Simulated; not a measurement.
**FePt₃ and its competing phases**

The calculation used DFT PBE, scalar-relativistic, plane waves, PAW. All cells share a 420 eV cutoff and Γ-centred k meshes spaced at most about 0.3 Å⁻¹ (about 0.25 or finer for metals, 2π included). Spin is collinear.

The zero of energy is the elements' standard structures at the same level; no fitted shifts are applied.

All energies are static (0 K, no zero-point motion). Spin–orbit coupling, which can matter for Pt, is left out. The magnetic state reached may not be the lowest.

The competitors are the elements and 4 reference phases of this chemical system (from databases or known types: Fe2Pt, Fe3Pt, FePt, FePt3), relaxed at the same level; other known phases may be missing.

The candidate was reached from: random cell.

```yaml
crystal:
  lattice:
    - [2.22235, -4.05133, 0.00000]
    - [2.22235, 4.05133, 0.00000]
    - [0.00000, 0.00000, 4.39169]
  atoms:
    - { symbol: Fe, position: [0.50000, 0.50000, 0.00000] }
    - { symbol: Pt, position: [0.16936, 0.83064, 0.00000] }
    - { symbol: Pt, position: [0.83064, 0.16936, 0.00000] }
    - { symbol: Pt, position: [0.00000, 0.00000, 0.50000] }
```

Task: Where does it stand against these competitors?

Result: Not the lowest form: another structure of the same formula lies lower. Its formation energy is 0.460 eV/atom. The lowest competing phase at this composition is this:

```json
{"phase": "FePt3", "space group": "Pm-3m (No. 221)", "source": "Materials Project", "share of atoms": "1.0000", "ΔE_f (eV/atom)": "-0.194"}
```

The candidate lies 0.65 eV/atom above this phase. The candidate matches no cell in the subsets of the Crystallography Open Database and the Materials Project at hand. A phase this far over the hull is unlikely to be made. It carries parallel moments up to 3.2 μB.
